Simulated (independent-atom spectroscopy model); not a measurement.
X-ray reflectivity of GaAs / TaN / SiC

Simulated: specular X-ray reflectivity by Parratt recursion with Névot-Croce roughness and Henke factors; no beam divergence or background; θ is the grazing angle of incidence, not 2θ. Photon energy 10000 eV; layers from the top.

| layer | density (g/cm³) | thickness (nm) | roughness of its top (nm) |
| --- | --- | --- | --- |
| GaAs | 4.62 | 24.2 | 0.73 |
| TaN | 13.61 | 6.89 | 0.66 |
| SiC | 3.21 | substrate | 0.26 |

| θ (°) | log₁₀ R |
| --- | --- |
| 0.08 | -0.01 |
| 0.11 | -0.01 |
| 0.14 | -0.01 |
| 0.17 | -0.02 |
| 0.2 | -0.03 |
| 0.23 | -0.08 |
| 0.26 | -0.72 |
| 0.29 | -0.24 |
| 0.32 | -0.48 |
| 0.35 | -0.67 |
| 0.38 | -0.57 |
| 0.41 | -0.81 |
| 0.44 | -1.24 |
| 0.47 | -1.19 |
| 0.5 | -1.33 |
| 0.53 | -1.96 |
| 0.56 | -2.61 |
| 0.59 | -2.43 |
| 0.62 | -3.00 |
| 0.65 | -2.90 |
| 0.68 | -2.62 |
| 0.71 | -2.96 |
| 0.74 | -2.79 |
| 0.77 | -2.39 |
| 0.8 | -2.41 |
| 0.83 | -2.73 |
| 0.86 | -2.80 |
| 0.89 | -2.64 |
| 0.92 | -2.77 |
| 0.95 | -3.23 |
| 0.98 | -3.46 |
| 1.01 | -3.35 |
| 1.04 | -3.69 |
| 1.07 | -4.94 |
| 1.1 | -4.01 |
| 1.13 | -3.90 |
| 1.16 | -4.21 |
| 1.19 | -3.84 |
| 1.22 | -3.57 |
| 1.25 | -3.64 |

The reflectivity stays below one half from 0.32° on. Away from its ends the grid shows 10 minima deeper than 0.02 in log₁₀ R, and log₁₀ R is -3.6 at 1.25°. Above the critical angle this step would barely resolve the fastest fringes.
